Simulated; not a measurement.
## Property card for ZnGa₁₁Co₄

ZnGa$_{11}$Co$_{4}$:
```cif
data_Co4Ga11Zn
_chemical_formula_sum 'Zn1 Ga11 Co4'
_space_group_name_H-M_alt 'P2/m'
_space_group_IT_number 10
_space_group_name_Hall '-P 2y'
_cell_length_a 6.17989
_cell_length_b 6.32069
_cell_length_c 6.23698
_cell_angle_alpha 90.000
_cell_angle_beta 90.130
_cell_angle_gamma 90.000
loop_
_atom_site_label
_atom_site_type_symbol
_atom_site_symmetry_multiplicity
_atom_site_Wyckoff_symbol
_atom_site_fract_x
_atom_site_fract_y
_atom_site_fract_z
_atom_site_occupancy
Zn1 Zn 1 d 0.50000 0.00000 0.00000 1
Ga1 Ga 4 o 0.64970 0.23577 0.33911 1
Ga2 Ga 4 o 0.15426 0.25439 0.14963 1
Ga3 Ga 1 f 0.00000 0.50000 0.50000 1
Ga4 Ga 1 c 0.00000 0.00000 0.50000 1
Ga5 Ga 1 e 0.50000 0.50000 0.00000 1
Co1 Co 2 n 0.15579 0.50000 0.84320 1
Co2 Co 2 m 0.34145 0.00000 0.35218 1
```

Space group P2/m (No. 10); conventional cell a = 6.180 Å, b = 6.321 Å, c = 6.237 Å, α = 90.00°, β = 90.13°, γ = 90.00°.

Method: the unnamed program at the r²SCAN level (PAW). Geometry: relaxed at this level of theory. Other levels are named where they apply.

Cell and energy:

```json
{
  "volume_per_atom": "15.23 Å³",
  "density": "7.28 g/cm³",
  "Formation energy from the elements (no fitted shifts)": "-0.19 eV/atom"
}
```

Electronic structure:

```json
{
  "electronic_character": "metallic (no gap)",
  "Density of states at the Fermi level": "0.35 states/eV per atom (mean over ±0.08 eV)"
}
```

The first step of the workflow began from a Materials Project structure, measured or hypothetical; the Crystallography Open Database copy checked does not list it. With Zn and Ga taken as one species the cell has the higher symmetry P4_2/mnm, so it may be an ordered model of a mixed-site phase. Whether it is the stable phase at ambient conditions was not checked. The r²SCAN relaxation kept the symmetry of its start; whether a distortion lowers the energy is not shown. No spin polarisation was allowed. Axis ratios of metals converge slowly with the k-mesh, so a and c are less sure than the volume. The references are the lowest solids computed at this level, not always the standard phases. Scalar-relativistic: spin–orbit coupling is off unless named, which matters more the heavier the elements.

Potentials: the later of the program's two PAW sets.
